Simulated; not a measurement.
# MoN2: reading a single point

```
Mo N
1.0
     4.90403    0.00000    0.00000
     0.00000    4.90403    0.00000
     0.00000    0.00000    2.84653
Mo N
2 4
Direct
  0.00000 0.00000 0.00000
  0.50000 0.50000 0.50000
  0.30180 0.30180 0.00000
  0.19820 0.80180 0.50000
  0.69820 0.69820 0.00000
  0.80180 0.19820 0.50000
```

Method: r2SCAN, no spin polarisation; PAW, plane waves to 500 eV, 7×7×12 Γ-centred mesh, cold occupations (width 0.2972 eV), atoms fixed.

Q: Is the cell too large or too small?

A: The pressure is 0.3 GPa (compression positive), so with the atoms held at these fractions the cell is close to zero pressure. The principal stresses -5.0, -5.0, 10.8 GPa differ, so its shape would change too.

Q: Give the Bader charges.

A: Bader charges in e: Mo +2.34, N -1.17. In the mean Mo gives up most and N takes most.

Q: What is the formation energy?

A: 0.04 eV an atom against the elements' usual phases (free molecules for gases, crystals otherwise, with no correction for O₂ or N₂), too near zero to call. Relaxing would lower it.

Q: Is there a gap?

A: It is a metal, with about 0.77 states/eV a cell as the mean within 0.25 eV of the Fermi level, mostly N p (66 %) and Mo d (32 %).

Origin: a known structure type with other elements, at an estimated volume, so it need not be a known compound. Caveats: wide smearing.

Time and hardware: the run behind this (6 atoms in its input) took 72 s of wall time on one thread (processor not recorded). The program was a development build.
